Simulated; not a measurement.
Given:

KAgF$_{4}$:
```xyz
12
Lattice="-2.8150 2.8150 5.6885 2.8150 -2.8150 5.6885 2.8150 2.8150 -5.6885" Properties=species:S:1:pos:R:3 pbc="T T T"
K      0.0000     0.0000     2.8443
K      0.0000     0.0000     8.5328
Ag     0.0000     2.8150     0.0000
Ag     2.8150     0.0000     0.0000
F      1.8459    -0.9692     7.0020
F      0.9692     3.7842    -1.3135
F      0.9692     1.8459     7.0020
F      1.8459     0.9692    -1.3135
F      0.9692     3.7842     1.3135
F      1.8459    -0.9692     4.3750
F      1.8459     0.9692     1.3135
F      0.9692     1.8459     4.3750
```

This is the LDA-relaxed structure.

### Question
All from LDA in a plane-wave PAW code, unless another level is named. Give the electronic dielectric constant ε∞ (DFPT).

### Answer
2.53 (xx = yy), 2.71 (zz).

### Question
And the Born charges (a third of the trace)?

### Answer
K +1.32, Ag +2.05, F -0.84 e.

Space group I4/mcm. The workflow started from a Materials Project entry (that database holds measured and hypothetical structures alike); the Crystallography Open Database files this formula in space group No. 140, but the cells were not matched. Its standing as an ambient phase is unchecked. The LDA relaxation kept the symmetry of its start; of distortions, only those at the zone centre were tested. No spin polarisation was allowed. Scalar-relativistic: spin–orbit coupling is off unless named, which matters more the heavier the elements.

Potentials: the later of the program's two PAW sets.
